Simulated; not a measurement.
Ge3H2:
```
CELL_PARAMETERS angstrom
      4.06608     0.00000     0.00000
      0.00000     5.74467     0.00000
      0.00000     0.00000    39.00000
ATOMIC_POSITIONS crystal
  Ge 0.75000 0.87861 0.44904
  Ge 0.25000 0.12139 0.44904
  Ge 0.25000 0.37566 0.50000
  Ge 0.75000 0.62434 0.50000
  Ge 0.75000 0.87861 0.55096
  Ge 0.25000 0.12139 0.55096
  H  0.75000 0.72320 0.41637
  H  0.25000 0.27680 0.41637
  H  0.75000 0.72320 0.58363
  H  0.25000 0.27680 0.58363
```
The layer is periodic in x and y and isolated along z.

In-plane strain on the PBE-relaxed layer, atoms relaxed; PBE in a plane-wave PAW code. Band edges on the k-mesh, from the upper vacuum level. Strained cells keep their symmetry and size, so buckling under compression is not allowed; words on stability below refer to the unstrained layer.

```tsv
strain x / y (%)	ΔE (meV/atom)	tension xx (N/m)	tension yy (N/m)	thickness (Å)	VBM (eV)	CBM (eV)
-4 / -4	16.2	-4.34	-1.71	6.54	-4.17	-2.96
-2 / -2	3.9	-1.99	-0.79	6.53	-4.40	-3.26
-1 / 0	0.6	-0.84	-0.09	6.53	-4.51	-3.41
0 / -1	0.2	-0.09	-0.28	6.53	-4.58	-3.51
0 / 0	0.0	0.01	0.00	6.52	-4.60	-3.52
0 / 1	0.2	0.09	0.28	6.52	-4.61	-3.53
1 / 0	0.6	0.81	0.09	6.52	-4.67	-3.63
2 / 2	3.6	1.69	0.71	6.51	-4.76	-3.75
4 / 4	14.0	3.10	1.34	6.50	-4.90	-3.95
```

Space group Pmma (H-ended (110) sheet of 3 planes). The layer was typed in or built on a layer type; whether it exists free-standing was not checked. The cell was relaxed with PBE under the symmetry of its start; its stability against distortions is not shown here. Spin–orbit coupling is left out wherever it is not named.

Potentials: the later of the program's two PAW sets.

Edges and masses are those of Kohn–Sham bands, whose gap is no quasiparticle gap.
